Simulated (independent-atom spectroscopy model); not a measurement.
**CuH₂Se₂O₆: electron backscattering and penetration**

Material: CuH₂Se₂O₆, density 3.761 g/cm³ (from a DFT-relaxed cell). Monte Carlo simulation with 6000 electron tracks, free-atom Dirac elastic cross sections and the Joy-Luo stopping power; no straggling, secondaries or channelling.

Beam tilt 0° from the normal.

```
beam (keV)  backscatter coefficient  mean exit energy / beam energy  depth holding 99 % of tracks (nm)  median deposition depth (nm)  radius holding 90 % of exits (nm)
        15                     0.25                            0.66                               1500                           490                                870
        20                     0.24                            0.66                               2400                           790                               1400
        30                     0.24                            0.66                               4700                          1600                               2800
```

Run: 1.3 s of CPU time on 1 thread of Intel(R) Xeon(R) Processor @ 2.60GHz (shared host), peak memory 0.87 GiB.
